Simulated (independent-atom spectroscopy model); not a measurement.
Calculated for a thin film: kinematic factor at the mean atomic weight, Rutherford cross section in the laboratory frame with L'Ecuyer screening, area = atoms × cross section. Energy loss, isotope splitting and nuclear resonances are left out, resolution is ideal, and atoms about as light as the ion give no peak. Conditions: 1 MeV ⁴He ions, scattering angle 170°.

Q: Which composition gives this spectrum?

| energy (keV) | relative intensity |
| --- | --- |
| 566 | 19.9 |
| 763 | 46.6 |
| 843 | 100.0 |

In this model the signal per atom, relative to the largest, is 0.114 for the peak at 566, 0.466 for the peak at 763, 1.00 for the peak at 843.

A. Nb₄SiNi
B. NbSiNi
C. Nb₄Si₇Ni₄
D. Nb₃SiNi₂

A: C. Assignments: 566 Si, 763 Ni, 843 Nb. Intensity over signal per atom gives Si 19.9/0.114 ≈ 180, Ni 46.6/0.466 ≈ 100, Nb 100.0/1.00 ≈ 100, in the ratio 7 : 4 : 4.
